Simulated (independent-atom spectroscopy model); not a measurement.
**LaAsRh: ion backscattering**

Material: LaAsRh, density 8.027 g/cm³ (from a cell in the Crystallography Open Database). Simulated ion backscattering from a thin film (Rutherford cross sections with L'Ecuyer screening, mean atomic weights, no energy loss or resonances); ideal resolution, and atoms about as light as the ion give no peak.

Input settings:

```yaml
task: "rbs"
elements: ["La", "As", "Rh"]
counts: [1, 1, 1]
density: 8.027   # g/cm^3
ion: "He"
ion_energy: 2.3   # MeV
scattering_angle: 165   # deg
```

Conditions: 2.3 MeV ⁴He ions, scattering angle 165°.

| energy (keV) | assignment | relative intensity | kinematic factor | cross section (b/sr) |
| --- | --- | --- | --- | --- |
| 1864 | As | 33.6 | 0.8104 | 1.09 |
| 1974 | Rh | 62.4 | 0.8581 | 2.03 |
| 2054 | La | 100.0 | 0.8929 | 3.26 |
